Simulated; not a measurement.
A starting guess for TeMo:

```
CELL_PARAMETERS angstrom
      3.40794     0.00000     0.00000
      0.00000     3.40794     0.00000
      0.00000     0.00000     3.40794
ATOMIC_POSITIONS crystal
  Mo 0.00000 0.00000 0.00000
  Te 0.50000 0.50000 0.50000
```

Problem. What pressure does PBEsol (plane waves, PAW) find here?

Solution. -13.9 GPa.

Problem. Cell and atoms are relaxed under the start's symmetry. What changes?

Solution. The volume shrinks by 9.5 % and the energy changes by -90 meV/atom; space group Pm-3m. Structure at the end of this first relaxation, on a coarse k-mesh:
```
CELL_PARAMETERS angstrom
      3.29584     0.00000     0.00000
      0.00000     3.29584     0.00000
      0.00000     0.00000     3.29584
ATOMIC_POSITIONS crystal
  Mo 0.00000 0.00000 0.00000
  Te 0.50000 0.50000 0.50000
```

The start of the workflow was typed in or built on a structure type; neither database checked (COD, Materials Project) lists it. Its standing as an ambient phase is unchecked. The PBEsol relaxation kept the symmetry of its start; whether a distortion lowers the energy is not shown. The run is not spin-polarised. Its formation energy is positive at this level, so the cell may be metastable or incomplete. Spin–orbit coupling is left out wherever it is not named.

Potentials: the later of the program's two PAW sets.
